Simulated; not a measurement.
# Computed properties of IrW

IrW:
Space group Pm-3m (No. 221); a = 3.1216 Å, b = 3.1216 Å, c = 3.1216 Å, α = 90.00°, β = 90.00°, γ = 90.00°

```tsv
atom	site	symmetry	x	y	z
Ir	1a	m-3m	0.0000	0.0000	0.0000
W	1b	m-3m	0.5000	0.5000	0.5000
```

Space group Pm-3m (No. 221), CsCl type; conventional cell a = 3.122 Å, b = 3.122 Å, c = 3.122 Å, α = 90.00°, β = 90.00°, γ = 90.00°.

Method: plane-wave PAW PBEsol. Geometry: relaxed at this level of theory. Other levels are named where they apply.

**Cell and energy**

```json
{
 "volume_per_atom": "15.21 Å³",
 "density": "20.53 g/cm³",
 "Formation energy from the elements (no fitted shifts)": "0.41 eV/atom"
}
```

**Electronic structure**

```json
{
 "electronic_character": "metallic (no gap)",
 "Density of states at the Fermi level": "1.7 states/eV per atom (mean over ±0.08 eV)",
 "Gap with spin–orbit coupling": "none (metallic)"
}
```

**Mechanics**

```json
{
  "Bulk modulus (Birch–Murnaghan fit)": "328 GPa",
  "Pressure derivative B′": "4.5",
  "Elastic constants (relaxed ions, GPa)": "C11 = -1.7, C12 = 494, C44 = 96.9",
  "mechanical_stability": "unstable (C has a negative eigenvalue)"
}
```

**Phonons**

```json
{
 "zone_centre_stability": "unstable, softest mode 52i cm⁻¹"
}
```

The start of the workflow was typed in or built on a structure type; neither database checked (COD, Materials Project) lists it. COD files the formula under space group No. 51, so this cell is another polymorph or a model. Whether it is the stable phase at ambient conditions was not checked. Symmetry was held in the PBEsol relaxation. The run is not spin-polarised. Its formation energy is positive at this level, so the cell may be metastable or incomplete. As this level gives no gap, shear constants depend on the k-mesh and smearing (Fermi–Dirac, 0.1 eV here). As this level gives no gap, phonon frequencies hold no LO–TO term and depend on the k-mesh and smearing (Fermi–Dirac, 0.1 eV here). On the denser mesh and wider smearing of the elastic run this cell carries a stress of 0.3 GPa. The references are the lowest solids computed at this level, not always the standard phases. Spin–orbit coupling is left out wherever it is not named.

Potentials: the earlier of the program's two PAW sets. The files were generated under PBE; for other functionals the program regenerates the frozen cores, and for LDA and PBEsol the local potential too.
